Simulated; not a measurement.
AlIr:
```cif
data_AlIr
_chemical_formula_sum 'Al1 Ir1'
_space_group_name_H-M_alt 'Pm-3m'
_space_group_IT_number 221
_space_group_name_Hall '-P 4 2 3'
_cell_length_a 3.01567
_cell_length_b 3.01567
_cell_length_c 3.01567
_cell_angle_alpha 90.000
_cell_angle_beta 90.000
_cell_angle_gamma 90.000
loop_
_atom_site_label
_atom_site_type_symbol
_atom_site_symmetry_multiplicity
_atom_site_Wyckoff_symbol
_atom_site_fract_x
_atom_site_fract_y
_atom_site_fract_z
_atom_site_occupancy
Al1 Al 1 a 0.00000 0.00000 0.00000 1
Ir1 Ir 1 b 0.50000 0.50000 0.50000 1
```

Relaxed with PBE.

Which orbitals make up the states near the Fermi level at the PBE level (PAW)?

Within 0.5 eV of the Fermi level: Ir 5d 70 %, Al 3p 18 %, Ir 6s 6 %. Projections are on Löwdin-orthogonalised atomic valence shells; empty p or d shells of many metals are not among them.

Tabulate the density of states.

States/eV per cell of 2 atoms, in 0.25 eV bins, energy from the Fermi level.

| E (eV) | total | Ir 5d | Al 3p | Al 3s |
|---|---|---|---|---|
| -7.85 | 1.30 | 0.59 | 0.23 | 0.39 |
| -7.60 | 1.01 | 0.48 | 0.19 | 0.29 |
| -7.35 | 0.66 | 0.34 | 0.13 | 0.17 |
| -7.10 | 0.70 | 0.29 | 0.15 | 0.22 |
| -6.85 | 0.53 | 0.22 | 0.14 | 0.12 |
| -6.60 | 0.58 | 0.25 | 0.17 | 0.10 |
| -6.35 | 1.02 | 0.53 | 0.29 | 0.10 |
| -6.10 | 1.50 | 0.84 | 0.40 | 0.11 |
| -5.85 | 1.97 | 1.16 | 0.55 | 0.10 |
| -5.60 | 2.00 | 1.43 | 0.37 | 0.10 |
| -5.35 | 1.94 | 1.54 | 0.29 | 0.05 |
| -5.10 | 1.52 | 1.23 | 0.25 | 0.01 |
| -4.85 | 1.95 | 1.60 | 0.32 | 0.00 |
| -4.60 | 1.36 | 1.06 | 0.27 | 0.00 |
| -4.35 | 0.91 | 0.65 | 0.22 | 0.00 |
| -4.10 | 1.50 | 1.20 | 0.24 | 0.00 |
| -3.85 | 2.75 | 2.25 | 0.38 | 0.02 |
| -3.60 | 2.24 | 1.77 | 0.35 | 0.02 |
| -3.35 | 1.90 | 1.58 | 0.20 | 0.02 |
| -3.10 | 3.22 | 2.76 | 0.30 | 0.02 |
| -2.85 | 3.09 | 2.67 | 0.27 | 0.02 |
| -2.60 | 2.39 | 2.06 | 0.21 | 0.01 |
| -2.35 | 1.97 | 1.67 | 0.21 | 0.01 |
| -2.10 | 1.63 | 1.38 | 0.17 | 0.01 |
| -1.85 | 1.38 | 1.17 | 0.14 | 0.01 |
| -1.60 | 0.72 | 0.55 | 0.12 | 0.01 |
| -1.35 | 0.37 | 0.22 | 0.10 | 0.01 |
| -1.10 | 0.31 | 0.18 | 0.08 | 0.00 |
| -0.85 | 0.27 | 0.16 | 0.07 | 0.00 |
| -0.60 | 0.21 | 0.12 | 0.05 | 0.00 |
| -0.35 | 0.18 | 0.11 | 0.04 | 0.00 |
| -0.10 | 0.33 | 0.24 | 0.05 | 0.00 |
| 0.15 | 1.21 | 0.90 | 0.20 | 0.02 |
| 0.40 | 1.47 | 0.99 | 0.29 | 0.06 |
| 0.65 | 0.98 | 0.56 | 0.26 | 0.07 |
| 0.90 | 0.79 | 0.39 | 0.24 | 0.08 |
| 1.15 | 0.66 | 0.29 | 0.23 | 0.08 |
| 1.40 | 0.64 | 0.23 | 0.22 | 0.11 |
| 1.65 | 0.52 | 0.17 | 0.20 | 0.08 |
| 1.90 | 0.50 | 0.14 | 0.19 | 0.10 |
| 2.15 | 0.47 | 0.12 | 0.17 | 0.10 |
| 2.40 | 0.59 | 0.13 | 0.17 | 0.11 |
| 2.65 | 0.60 | 0.12 | 0.16 | 0.12 |
| 2.90 | 0.65 | 0.12 | 0.15 | 0.13 |
| 3.15 | 0.82 | 0.14 | 0.14 | 0.22 |
| 3.40 | 0.89 | 0.14 | 0.15 | 0.28 |
| 3.65 | 0.90 | 0.14 | 0.19 | 0.29 |
| 3.90 | 0.92 | 0.13 | 0.25 | 0.27 |
| 4.15 | 0.87 | 0.12 | 0.28 | 0.23 |
| 4.40 | 0.85 | 0.11 | 0.30 | 0.21 |
| 4.65 | 0.84 | 0.11 | 0.31 | 0.21 |

The workflow started from a Materials Project entry (that database holds measured and hypothetical structures alike); the Crystallography Open Database copy checked does not list it. With Al and Ir taken as one species the cell has the higher symmetry Im-3m, so it may be an ordered model of a mixed-site phase. Its standing as an ambient phase is unchecked. Symmetry was held in the PBE relaxation; whether a distortion lowers the energy is not shown. No spin polarisation was allowed. Scalar-relativistic: spin–orbit coupling is off unless named, which matters more the heavier the elements.

Potentials: the later of the program's two PAW sets.
